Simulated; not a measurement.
BaTiO$_{3}$:
```yaml
crystal:
  lattice:
    - [3.97673, 0.00000, 0.00000]
    - [0.00000, 3.97673, 0.00000]
    - [0.00000, 0.00000, 3.97673]
  atoms:
    - { symbol: Ba, position: [0.00000, 0.00000, 0.00000] }
    - { symbol: Ti, position: [0.50000, 0.50000, 0.50000] }
    - { symbol: O, position: [0.00000, 0.50000, 0.50000] }
    - { symbol: O, position: [0.50000, 0.50000, 0.00000] }
    - { symbol: O, position: [0.50000, 0.00000, 0.50000] }
```

Relaxed with HSE06. Special points in fractions of this cell's reciprocal vectors: Γ (0.000, 0.000, 0.000); X (0.000, 0.500, 0.000); M (0.500, 0.500, 0.000); R (0.500, 0.500, 0.500).

Problem. List the band energies nearest the valence-band maximum at these points for HSE06 (plane waves, PAW).

Solution. In eV from the valence-band maximum; about four levels below and three above (degenerate sets whole), none deeper than 8.9 eV; points with the same levels are listed once.

```
k                                below           above
-  -----------------------------------  --------------
Γ  -1.23 -1.23 -1.23 -0.07 -0.07 -0.07  3.25 3.25 3.25
X              -1.93 -1.93 -0.73 -0.73  3.41 5.22 5.22
M              -1.89 -0.87 -0.87 -0.05  5.25 5.25 5.79
R     -2.45 -2.45 -2.45 0.00 0.00 0.00  6.06 6.06 6.06
```

Space group Pm-3m (cubic perovskite). This is a known high-temperature phase of the composition, computed here at zero pressure and temperature. The HSE06 relaxation kept the symmetry of its start; whether a distortion lowers the energy is not shown. The run is not spin-polarised. The hybrid was solved on a coarse mesh, the path and, where they were found, the r²SCAN edge points; its band edges are the extreme levels among these. Spin–orbit coupling is left out wherever it is not named.

Potentials: the later of the program's two PAW sets.
